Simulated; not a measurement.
One crystal and one scan (energy against volume) at two levels, PBE (plane waves to 420 eV, PAW, scalar-relativistic) and PBEsol (plane waves to 420 eV, PAW, scalar-relativistic), each from its own relaxed cell and on its own mesh. The cell shown is that of PBE.

hypothetical SnS$_{2}$ (rutile)

```yaml
crystal:
  lattice:
    - [6.20054, 0.00000, 0.00000]
    - [0.00000, 6.20054, 0.00000]
    - [0.00000, 0.00000, 3.80652]
  atoms:
    - { symbol: Sn, position: [0.00000, 0.00000, 0.00000] }
    - { symbol: Sn, position: [0.50000, 0.50000, 0.50000] }
    - { symbol: S, position: [0.30824, 0.30824, 0.00000] }
    - { symbol: S, position: [0.80824, 0.19176, 0.50000] }
    - { symbol: S, position: [0.19176, 0.80824, 0.50000] }
    - { symbol: S, position: [0.69176, 0.69176, 0.00000] }
```

Equation-of-state scan: isotropic scaling of the cell above, V₀ being its volume. The atoms relax within the cell's symmetry.

E stands for the smeared free energy. SnS2 was placed on the rutile prototype; in this space group it isn't among the measured cells at hand, so it is a hypothetical phase, unless it forms under other conditions; the measured ambient cells at hand have space group No. 164. SnS2 was relaxed with its symmetry unable to fall. The PAW data are the program's earlier set. With the shape held, the modulus is that of even scaling; a crystal free to change shape is softer. Percentages come from the unrounded values. Both scans cover V/V₀ from 0.840 to 1.160.

Results of PBE:

| Quantity | Value |
|---|---|
| Lattice constant a (Å) | 6.201 |
| Lattice constant c (Å) | 3.807 |
| Relaxed volume (Å³/atom) | 24.39 |
| Pressure at the smallest volume (GPa) | 15.9 |
| Energy cost of the largest compression (meV/atom) | 162 |
| Energy cost of the largest expansion (meV/atom) | 84 |
| Bulk modulus at fixed cell shape B₀ (third-order Birch-Murnaghan fit) (GPa) | 58.1 |
| Pressure for 5 % compression (fit) (GPa) | 3.4 |

Question: Estimate the PBEsol values.

Answer: 
| quantity | PBEsol | PBE − PBEsol |
|---|---|---|
| Lattice constant a (Å) | 6.071 | +0.130 (+2.1 %) |
| Lattice constant c (Å) | 3.787 | +0.020 (+0.5 %) |
| Relaxed volume (Å³/atom) | 23.26 | +1.13 (+4.9 %) |
| Pressure at the smallest volume (GPa) | 18.5 | -2.6 (-14 %) |
| Energy cost of the largest compression (meV/atom) | 181 | -19 (-11 %) |
| Energy cost of the largest expansion (meV/atom) | 94 | -10 (-11 %) |
| Bulk modulus at fixed cell shape B₀ (third-order Birch-Murnaghan fit) (GPa) | 68.5 | -10.4 (-15 %) |
| Pressure for 5 % compression (fit) (GPa) | 4.0 | -0.6 (-15 %) |

PBE gives the higher value for: lattice constant a; lattice constant c; relaxed volume. PBE gives the lower value for: pressure at the smallest volume; energy cost of the largest compression; energy cost of the largest expansion; bulk modulus at fixed cell shape B₀; pressure for 5 % compression. (PBE) At this level the bands of SnS2 touch or barely overlap. (PBEsol) At this level the bands of SnS2 touch or barely overlap.

(Under strain, the slope of the energy per volume gives the stress and its curvature an elastic modulus.)
